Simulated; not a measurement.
NiSb₂Te₄:
```
CELL_PARAMETERS angstrom
      4.15953     0.00000     0.00000
     -2.07977     3.60226     0.00000
      0.00000     0.00000    47.00000
ATOMIC_POSITIONS crystal
  Te 0.00000 0.00000 0.61049
  Sb 0.66667 0.33333 0.42687
  Te 0.66667 0.33333 0.52822
  Sb 0.33333 0.66667 0.57313
  Te 0.33333 0.66667 0.47178
  Ni 0.00000 0.00000 0.50000
  Te 0.00000 0.00000 0.38951
```
The run is spin-polarised; directions of the spins, atom by atom: 0 0 0 0 0 ↑ 0.
The layer is periodic in x and y and isolated along z.

Relaxed with PBE.

Task: All from the unnamed program at the PBE level (PAW), unless another level is named. Give the electronic character.

Result: metallic.

Task: Next, the work function?

Result: 4.26 eV.

Space group P-3m1 (MnBi2Te4-type). The layer was typed in or built on a layer type; whether it exists free-standing was not checked. The cell was relaxed with PBE under the symmetry of its start; its stability against distortions is not shown here. Spin order of the final state: ferromagnetic, the only order run, not a proven ground state. The cell computed holds one magnetic atom, so no antiferromagnetic order was within reach. No Hubbard U is applied. Scalar-relativistic: spin–orbit coupling is off unless named, which matters more the heavier the elements.

Potentials: the later of the program's two PAW sets.
